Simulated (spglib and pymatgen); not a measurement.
A powder of Li is cubic.

Simulated powder pattern, Cu Kα, λ = 1.54184 Å (kinematic, ideal powder, no thermal factors, no anomalous dispersion; the 18 strongest lines at most, above 1 %, up to 2θ = 90°):

```json
[
 {"2θ (°)": "35.89", "I/Imax (%)": "100"},
 {"2θ (°)": "41.68", "I/Imax (%)": "49"},
 {"2θ (°)": "60.42", "I/Imax (%)": "32"},
 {"2θ (°)": "72.31", "I/Imax (%)": "36"},
 {"2θ (°)": "76.08", "I/Imax (%)": "10"}
]
```

Task: Index the lines and give the lattice centring and cell parameters.

Result: With 1/d² = (h² + k² + l²)/a², the values of sin²θ stand in the ratios 3 : 4 : 8 : 11 : 12. Centring F, a = b = c = 4.334 Å, α = β = γ = 90.00°. Lines: 35.89° (111), 41.68° (200), 60.42° (220), 72.31° (311), 76.08° (222). The structure behind the pattern has space group Fm-3m (No. 225); the lines alone need not fix it.

The structure is the DFT-relaxed one (GGA, GGA+U or r2SCAN) of Materials Project entry mp-51. By spglib and pymatgen, symprec 0.01 Å.
